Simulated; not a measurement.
BaSe:
```yaml
crystal:
  lattice:
    - [0.00000, 3.32353, 3.32353]
    - [3.32353, 0.00000, 3.32353]
    - [3.32353, 3.32353, 0.00000]
  atoms:
    - { symbol: Ba, position: [0.00000, 0.00000, 0.00000] }
    - { symbol: Se, position: [0.50000, 0.50000, 0.50000] }
```

Plane-wave PAW r²SCAN gives a gap of 2.39 eV without spin–orbit coupling, maximum at Γ, minimum at X.

### Question
What happens when spin–orbit coupling is switched on?

### Answer
The gap shrinks by 0.13 eV, to 2.26 eV; maximum at Γ, minimum at X.

### Question
How large is the spin–orbit splitting of the valence top at Γ?

### Answer
The fourfold level lies 0.40 eV above the split-off pair.

### Question
Give the electron effective mass with spin–orbit coupling.

### Answer
0.31, 0.31, 1.3 mₑ (principal values).

### Question
Give the hole effective mass with spin–orbit coupling, band 1 of 2 at the edge.

### Answer
2.1 along [100], 0.92 along [110], 0.71 along [111] (mₑ).

### Question
Give the hole effective mass with spin–orbit coupling, band 2 of 2 at the edge.

### Answer
0.28 along [100], 0.34 along [110], 0.38 along [111] (mₑ).

Space group Fm-3m (rock salt). The cell was relaxed with r²SCAN under the symmetry of its start; phonons on a q-mesh show no instability.

Potentials: the later of the program's two PAW sets.
